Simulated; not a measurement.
Be (fcc (Cu type), Fm-3m) at seven volumes, PBEsol in a plane-wave PAW code, scaled uniformly. One row is withheld.

```
V (Å³/atom)  P (GPa)
-----------  -------
7.096          13.40
7.330           8.29
7.564              ?
7.798           0.00
8.032          -3.45
8.266          -6.46
8.500          -9.09
```

**Question.** Fit the shown pressures and predict the withheld one.

**Answer.** P = (3/2)B₀(x^(7/2) − x^(5/2))[1 + (3/4)(B′ − 4)(x − 1)] with x = (V₀/V)^(2/3). Least squares on the six rows gives V₀ = 7.796 Å³/atom, B₀ = 122 GPa, B′ = 3.34. At V = 7.564, x = 1.0203 and P = 3.88 GPa. The run itself gave 3.89 GPa.

The start of the workflow was typed in or built on a structure type; neither database checked (COD, Materials Project) lists it. It is not the phase usual at ambient conditions (space group No. 194). Symmetry was held in the PBEsol relaxation; whether a distortion lowers the energy is not shown.

Potentials: the earlier of the program's two PAW sets. The files were generated under PBE; for other functionals the program regenerates the frozen cores, and for LDA and PBEsol the local potential too.
